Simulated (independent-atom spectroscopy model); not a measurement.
Simulated for a thin foil from relativistic binary-encounter-Bethe cross sections with tabulated yields, Coster-Kronig feeding and branching; no absorption or detector response. Only a fixed set of main lines is modelled (Kα, Kβ; from Sc Lℓ, Lη, Lα, Lβ1-4,6,15, Lγ1-3; from Gd Mα and Mβ, which are rough), and Siegbahn partners within 80 eV are merged at their weighted mean. Lines under 0.5 % are left out. Conditions: 60 keV beam, spectrum up to 20 keV.

**Question.** Which composition gives this spectrum?

```
energy (keV)  relative intensity
       1.185                21.8
       1.217                 8.7
       1.740               100.0
       1.836                 2.8
       1.979                60.1
       2.052                23.2
       5.362                 1.2
       6.054                29.6
       6.687                 2.5
       6.713                13.0
       6.832                 3.5
       7.102                 5.0
       7.790                 2.3
       8.041                 1.3
       8.098                 1.5
       9.167                27.3
      10.510                 1.6
      10.708                 9.8
      10.868                 2.0
      10.919                 5.0
      12.513                 1.9
      12.924                0.52
```

In this model the signal per atom, relative to the largest, is 0.492 for the peak at 6.054, 0.555 for the peak at 1.740, 1.00 for the peak at 1.979.

A. Gd₂Si₃Ir
B. Gd₂Si₃Ir₂
C. GdSi₃Ir
D. Gd₂Si₃Ir₃

**Answer.** C. Assignments: 1.185 Gd Mα1,2, 1.217 Gd Mβ, 1.740 Si Kα1,2, 1.836 Si Kβ1,3, 1.979 Ir Mα1,2, 2.052 Ir Mβ, 5.362 Gd Lℓ, 6.054 Gd Lα1,2, 6.687 Gd Lβ4, 6.713 Gd Lβ1, 6.832 Gd Lβ3, 7.102 Gd Lβ2,15, 7.790 Gd Lγ1, 8.041 Ir Lℓ, 8.098 Gd Lγ2,3, 9.167 Ir Lα1,2, 10.510 Ir Lβ4, 10.708 Ir Lβ1, 10.868 Ir Lβ3, 10.919 Ir Lβ2,15, 12.513 Ir Lγ1, 12.924 Ir Lγ3. Intensity over signal per atom gives Gd 29.6/0.492 ≈ 60, Si 100.0/0.555 ≈ 180, Ir 60.1/1.00 ≈ 60, in the ratio 1 : 3 : 1.
